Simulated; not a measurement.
Hf (bcc (W type), Im-3m) at seven volumes, DFT-PBE+D3(BJ) with PAW potentials, scaled uniformly. One row is withheld.

| V (Å³/atom) | P (GPa) |
|---|---|
| 19.587 | 11.62 |
| 20.233 | 7.25 |
| 20.878 | 3.40 |
| 21.524 | 0.00 |
| 22.170 | ? |
| 22.816 | -5.62 |
| 23.461 | -7.89 |

Task: Fit the shown pressures and predict the withheld one.

Result: P = (3/2)B₀(x^(7/2) − x^(5/2))[1 + (3/4)(B′ − 4)(x − 1)] with x = (V₀/V)^(2/3). Least squares on the six rows gives V₀ = 21.525 Å³/atom, B₀ = 106 GPa, B′ = 3.27. At V = 22.170, x = 0.9805 and P = -2.98 GPa. The run itself gave -3.00 GPa.

This is a known high-temperature phase of the composition, computed here at zero pressure and temperature. The cell was relaxed with PBE+D3(BJ) under the symmetry of its start. At this level the phase is mechanically unstable. No spin polarisation was allowed. The pairwise dispersion correction was not fitted to metals. Scalar-relativistic: spin–orbit coupling is off unless named, which matters more the heavier the elements.

Potentials: the later of the program's two PAW sets.
